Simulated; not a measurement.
A run. Input:

Input:
```yaml
crystal:
  lattice:
    - [5.4623, 1.992, 0.0]
    - [-5.4623, 1.992, 0.0]
    - [-4.4971, 0.0, 7.9567]
  atoms:
    - { symbol: Mo, position: [0.15728, 0.84272, 0.19669] }
    - { symbol: Mo, position: [0.84272, 0.15728, 0.80331] }
    - { symbol: Bi, position: [0.85938, 0.14062, 0.47134] }
    - { symbol: Bi, position: [0.14062, 0.85938, 0.52866] }
    - { symbol: Bi, position: [0.59492, 0.40508, 0.89467] }
    - { symbol: Bi, position: [0.40508, 0.59492, 0.10533] }
kpoints:
  mp_grid: { grid: [9, 9, 4] }
basis: { xc_grid: 2 }
hamiltonian:
  xc: pbe
  pseudopotentials: { paw: { folder: ./paw }, kind: paw }
scf:
  occupations: { method: gaussian, width: 0.1 }
relax:
  f_tol: 0.02
  max_steps: 150
  cell: {}
output: { eigenvalues: true }
```

Output (shortened):

```
Pseudopotential: Mo, paw, valence charge 14
Pseudopotential: Bi, paw, valence charge 15
Functional definition: PBE
Crystal: 6 atoms, lattice volume = 173.152 Å³
Basis set: ecut = 420 eV, 3399 PW (Γ), exchange–correlation on 80×80×128 points (8 copies of the dense FFT grid, shifted against one another)
Bands: 53, of which v1, the nominal top of the filled ones, is band 44 counted from 1 (43 counted from 0)
Symmetry: 4 space group operations
Space group: C2/m (ITA 12), of the structure as read, at distance tolerance 5.6e-5 Å
k-points: 95 of 324
SCF 1 converged in 10 iterations: F = -59505.352325 eV  dr2 = 2.31e-8
relax step   1: F+E_penalty+E_count = -59505.35232520 eV  Δ(F+E_penalty+E_count) = +0.000e0 eV  max|allowed force component| = 2.031e0 eV/Å  Δτ_max = 0.0000 Å  P = -9.931 GPa  Ω = 173.152 Å³  (10 SCF iters, dr2 threshold 1.00e-7 eV, accepted)
Crystal: 6 atoms, lattice volume = 154.417 Å³
Basis set: ecut = 420 eV, 3027 PW (Γ), exchange–correlation on 80×80×128 points (8 copies of the dense FFT grid, shifted against one another)
SCF 2 converged in 7 iterations: F = -59506.566525 eV  dr2 = 2.66e-7
relax step   2: F+E_penalty+E_count = -59506.56652527 eV  Δ(F+E_penalty+E_count) = -1.214e0 eV  max|allowed force component| = 9.183e-1 eV/Å  Δτ_max = 0.1666 Å  P = -2.576 GPa  Ω = 154.417 Å³  energy of the carried Pulay correction = +1.799e-3 eV  (7 SCF …
Crystal: 6 atoms, lattice volume = 143.378 Å³
Basis set: ecut = 420 eV, 2811 PW (Γ), exchange–correlation on 80×80×128 points (8 copies of the dense FFT grid, shifted against one another)
SCF 3 converged in 7 iterations: F = -59506.795823 eV  dr2 = 1.40e-7
relax step   3: F+E_penalty+E_count = -59506.79582278 eV  Δ(F+E_penalty+E_count) = -2.293e-1 eV  max|allowed force component| = 2.018e-1 eV/Å  Δτ_max = 0.1324 Å  P = +2.584 GPa  Ω = 143.378 Å³  energy of the carried Pulay correction = +2.960e-3 eV  (7 SCF …
Crystal: 6 atoms, lattice volume = 148.168 Å³
Basis set: ecut = 420 eV, 2895 PW (Γ), exchange–correlation on 80×80×128 points (8 copies of the dense FFT grid, shifted against one another)
SCF 4 converged in 6 iterations: F = -59506.840365 eV  dr2 = 2.84e-7
relax step   4: F+E_penalty+E_count = -59506.84036473 eV  Δ(F+E_penalty+E_count) = -4.454e-2 eV  max|allowed force component| = 1.021e-1 eV/Å  Δτ_max = 0.0375 Å  P = -0.175 GPa  Ω = 148.168 Å³  energy of the carried Pulay correction = +2.446e-3 eV  (6 SCF …
Crystal: 6 atoms, lattice volume = 148.135 Å³
Basis set: ecut = 420 eV, 2905 PW (Γ), exchange–correlation on 80×80×128 points (8 copies of the dense FFT grid, shifted against one another)
SCF 5 converged in 6 iterations: F = -59506.844173 eV  dr2 = 6.25e-9
relax step   5: F+E_penalty+E_count = -59506.84417260 eV  Δ(F+E_penalty+E_count) = -3.808e-3 eV  max|allowed force component| = 4.750e-2 eV/Å  Δτ_max = 0.0120 Å  P = +0.039 GPa  Ω = 148.135 Å³  energy of the carried Pulay correction = +2.450e-3 eV  (6 SCF …
Crystal: 6 atoms, lattice volume = 148.173 Å³
SCF 6 converged in 6 iterations: F = -59506.844950 eV  dr2 = 5.74e-9
relax step   6: F+E_penalty+E_count = -59506.84494960 eV  Δ(F+E_penalty+E_count) = -7.770e-4 eV  max|allowed force component| = 1.953e-2 eV/Å  Δτ_max = 0.0082 Å  P = +0.063 GPa  Ω = 148.173 Å³  energy of the carried Pulay correction = +2.446e-3 eV  (6 SCF …
Crystal: 6 atoms, lattice volume = 148.194 Å³
Basis set: ecut = 420 eV, 2903 PW (Γ), exchange–correlation on 80×80×128 points (8 copies of the dense FFT grid, shifted against one another)
SCF 7 converged in 6 iterations: F = -59506.845069 eV  dr2 = 5.44e-9
relax step   7: F+E_penalty+E_count = -59506.84506950 eV  Δ(F+E_penalty+E_count) = -1.199e-4 eV  max|allowed force component| = 9.707e-3 eV/Å  Δτ_max = 0.0061 Å  P = +0.003 GPa  Ω = 148.194 Å³  energy of the carried Pulay correction = +2.444e-3 eV  (6 SCF …
Crystal: 6 atoms, lattice volume = 148.194 Å³
Basis set: ecut = 420 eV, 2903 PW (Γ), exchange–correlation on 80×80×120 points (8 copies of the dense FFT grid, shifted against one another)
SCF 8 converged in 6 iterations: F = -59506.843109 eV  dr2 = 2.04e-11
relax step   8: F+E_penalty+E_count = -59506.84310877 eV  Δ(F+E_penalty+E_count) = +1.961e-3 eV  max|allowed force component| = 9.699e-3 eV/Å  Δτ_max = 0.0000 Å  P = -0.003 GPa  Ω = 148.194 Å³  stress off target by 4.45e-2 GPa  SCF on the basis re-selected at …
SCF converged after 6 iterations
Free energy (F): -59506.843109 eV
Harris-Foulkes:  -59506.843109 eV  (|F-HF|=7.28e-12)
Internal energy: -59506.821386 eV  (E = F + TS)
E sigma→0 (E₀):  -59506.832247 eV
Entropy (-TS):   -0.021723 eV (-3.620 meV/atom)
Fermi energy:    14.445769 eV
--- Per-component energies (eV) ---
  E_band       = -451.244861
  E_kinetic    = 1863.082655
  E_local      = -6746.330779  (includes V_loc(G=0)·N_el)
  E_nonlocal   = 1935.826362
  E_hartree    = 2480.803727
  E_xc         = -954.166027
  E_vxc        = -958.569409  (∫ρ·V_xc dr)
  E_paw        = -49084.095820  (= ΣΔE_a)
  E_vpaw       = -1506.862194  (= ΣTr[D̂ρ^β])
  E_aug_tail   = 0.000921  (compensation charges beyond the density's cutoff)
  E_ewald      = -9001.942425
  E_smearing   = -0.021723  (= −TS)
  E_closure    = 0.000000  (closes the sum)
  Σ components = -59506.843109   (vs F -59506.843109, Δ=0.00e0)
--- Forces (eV/Å), atoms counted from 1 ---
  atom   1  Mo    -0.00969904     0.00000000     0.00271637
  atom   2  Mo     0.00969904     0.00000000    -0.00271637
  atom   3  Bi    -0.00233997     0.00000000     0.00015402
  atom   4  Bi     0.00233997     0.00000000    -0.00015402
  atom   5  Bi     0.00084479     0.00000000    -0.00053624
  atom   6  Bi    -0.00084479     0.00000000     0.00053624
  max |Σ_I F_I| component: 0.00e0 eV/Å
--- Stress (GPa, compression-positive) ---
        0.017463       0.000000      -0.015262
        0.000000       0.013544       0.000000
       -0.015262       0.000000      -0.040758
  P = ⅓ Tr σ = -0.0033 GPa (-0.033 kbar)
--- Band table (eV; the first three rows and the last of 95) ---
  k-point 0: bands = ["-46.4841", "-46.4684", "-20.6708", "-20.5986", "-20.5896", "-20.5787", "-20.5563", "-20.4781", "-8.5191", "-8.5004", "-8.4801", "-8.3879", "-8.3822", "-8.3654", "-8.3379", "-8.3277", "-8.3173", "-8.3157", "-8.3012", "-8.2979", …
  k-point 1: bands = ["-46.4841", "-46.4684", "-20.6705", "-20.5986", "-20.5893", "-20.5788", "-20.5562", "-20.4787", "-8.5194", "-8.5005", "-8.4799", "-8.3874", "-8.3822", "-8.3644", "-8.3398", "-8.3248", "-8.3189", "-8.3099", "-8.3047", "-8.2967", …
  k-point 2: bands = ["-46.4841", "-46.4684", "-20.6702", "-20.5985", "-20.5891", "-20.5789", "-20.5562", "-20.4793", "-8.5198", "-8.5005", "-8.4797", "-8.3869", "-8.3821", "-8.3634", "-8.3413", "-8.3206", "-8.3202", "-8.3092", "-8.3059", "-8.2931", …
  k-point 94: bands = ["-46.4841", "-46.4684", "-20.6713", "-20.5984", "-20.5908", "-20.5787", "-20.5561", "-20.4785", "-8.5822", "-8.5708", "-8.4617", "-8.4311", "-8.3605", "-8.3488", "-8.3361", "-8.3337", "-8.3123", "-8.2914", "-8.2862", "-8.2777", …
--- Relaxed structure (7 steps of the walk, 7 accepted, 1 SCFs on fresh bases) ---
  F+E_penalty+E_count = -59506.84310877 eV   max|allowed force component| = 9.699e-3 eV/Å   (the final SCF, on the basis selected at the relaxed cell)
  cell:  # Å, volume = 148.1945 Å³
    - [5.418768637355206, 1.8675262077734114, 0.08073289347971901]
    - [-5.418768637355206, 1.8675262077734114, -0.08073289347971907]
    - [-4.343660550592244, -1.4967207658543341e-16, 7.257369171553077]
  atoms:
    - { symbol: Mo, position: [0.1378302099863569, 0.8621697900136431, 0.18296916856367057] }
    - { symbol: Mo, position: [0.862169790013643, 0.13783020998635687, 0.8170308314363294] }
    - { symbol: Bi, position: [0.8405572219644318, 0.15944277803556817, 0.44683856276730544] }
    - { symbol: Bi, position: [0.1594427780355678, 0.8405572219644322, 0.5531614372326943] }
    - { symbol: Bi, position: [0.5945392692991316, 0.4054607307008683, 0.8862675912685598] }
    - { symbol: Bi, position: [0.40546073070086835, 0.5945392692991317, 0.11373240873144005] }
```

Cost: around 10 core-minutes (rough) on shared cores.

The cell is hypothetical: Mo and Bi were put on the sites of the NbAs₂ structure type. Neither database checked (COD, Materials Project) lists it. Its standing as an ambient phase is unchecked. Symmetry was held in the PBE relaxation; whether a distortion lowers the energy is not shown. The run is not spin-polarised. Its formation energy is positive at this level, so the compound is unstable against the elements there. Spin–orbit coupling is left out wherever it is not named.

Potentials: the earlier of the program's two PAW sets.

The program is a plane-wave DFT code.
